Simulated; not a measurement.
AgI (zinc blende), relaxed with PBEsol (plane waves, PAW): a = 6.4500 Å, b = 6.4500 Å, c = 6.4500 Å, α = 90.00°, β = 90.00°, γ = 90.00°.

```
Property                         Result
-------------------------------  ------
gap (eV)                           1.20
ΔH_f (eV/atom)                    -0.19
B₀ by P(V) fit (GPa)               34.2
K_Hill (GPa)                       34.2
G_Hill (GPa)                        6.5
ε∞                                 5.58
electron conductivity mass (mₑ)    0.15
Θ_D (K)                             111
```

**Question.** The same phase is relaxed and computed with r²SCAN in the same code. What are the cell and these values now?

**Answer.** a = b = c = 6.576 Å, α = β = γ = 90.00°.

* **gap (eV)**: 1.82
* **ΔH_f (eV/atom)**: -0.31
* **B₀ by P(V) fit (GPa)**: 29.1
* **K_Hill (GPa)**: 29.1
* **G_Hill (GPa)**: 5.0
* **ε∞**: 4.64
* **electron conductivity mass (mₑ)**: 0.20
* **Θ_D (K)**: 98.1

All cells were relaxed under the symmetry of their starts (and spin orders); stability against distortions was not tested throughout. Named crystals with no word on spin ran without spin polarisation. Scalar-relativistic: spin–orbit coupling is off unless named, which matters more the heavier the elements.

Potentials: the earlier of the program's two PAW sets. The files were generated under PBE; for other functionals the program regenerates the frozen cores, and for LDA and PBEsol the local potential too.

The program is a plane-wave DFT code.

Formation energies count from the lowest solids of the elements computed at the same level, not from gases.
